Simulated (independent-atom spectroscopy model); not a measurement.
**X-ray reflectivity of InP / MgO**

Simulated: specular X-ray reflectivity by Parratt recursion with Névot-Croce roughness and Henke factors; no beam divergence or background; θ is the grazing angle of incidence, not 2θ. Photon energy 8047.8 eV; layers from the top.

```
layer  density (g/cm³)  thickness (nm)  roughness of its top (nm)
  InP             4.18            30.8                       0.79
  MgO             3.58       substrate                       0.59
```

(θ (°), log₁₀ R): (0.080, -0.02), (0.110, -0.03), (0.140, -0.04), (0.170, -0.06), (0.200, -0.08), (0.230, -0.11), (0.260, -0.18), (0.290, -0.51), (0.320, -1.01), (0.350, -1.24), (0.380, -1.45), (0.410, -1.74), (0.440, -1.89), (0.470, -1.97), (0.500, -2.16), (0.530, -2.38), (0.560, -2.46), (0.590, -2.51), (0.620, -2.65), (0.650, -2.85), (0.680, -2.94), (0.710, -2.96), (0.740, -3.06), (0.770, -3.24), (0.800, -3.38), (0.830, -3.39), (0.860, -3.42), (0.890, -3.57), (0.920, -3.75), (0.950, -3.81), (0.980, -3.80), (1.010, -3.88), (1.040, -4.06), (1.070, -4.20), (1.100, -4.20), (1.130, -4.20), (1.160, -4.33), (1.190, -4.53), (1.220, -4.61), (1.250, -4.58), (1.280, -4.61), (1.310, -4.79), (1.340, -4.98), (1.370, -5.00), (1.400, -4.96), (1.430, -5.04), (1.460, -5.25), (1.490, -5.42), (1.520, -5.37), (1.550, -5.35), (1.580, -5.49), (1.610, -5.73), (1.640, -5.83), (1.670, -5.75), (1.700, -5.76), (1.730, -5.96), (1.760, -6.22), (1.790, -6.24), (1.820, -6.14), (1.850, -6.20)

The reflectivity stays below one half from 0.29° on. Away from its ends the grid shows 5 minima deeper than 0.02 in log₁₀ R, and log₁₀ R is -6.2 at 1.85°.
